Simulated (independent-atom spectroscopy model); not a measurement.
Ion backscattering of LuB₂Rh₃

Material: LuB₂Rh₃, density 10.639 g/cm³ (from a DFT-relaxed cell). Calculated for a thin film: kinematic factor at the mean atomic weight, Rutherford cross section in the laboratory frame with L'Ecuyer screening, area = atoms × cross section. Energy loss, isotope splitting and nuclear resonances are left out, resolution is ideal, and atoms about as light as the ion give no peak.

Conditions: 2 MeV ⁴He ions, scattering angle 165°.

```
energy (keV)  assignment  relative intensity  kinematic factor  cross section (b/sr)
         433           B                0.63            0.2166                0.0252
        1716          Rh               100.0            0.8581                  2.69
        1828          Lu                82.6            0.9140                  6.65
```

Task: How do the shares of the listed intensity compare with the atomic fractions?

Result: Rh: 54.6 % of the intensity, 50.0 % of the atoms; Lu: 45.1 % of the intensity, 16.7 % of the atoms; B: 0.3 % of the intensity, 33.3 % of the atoms. The Rutherford cross section grows roughly as Z².
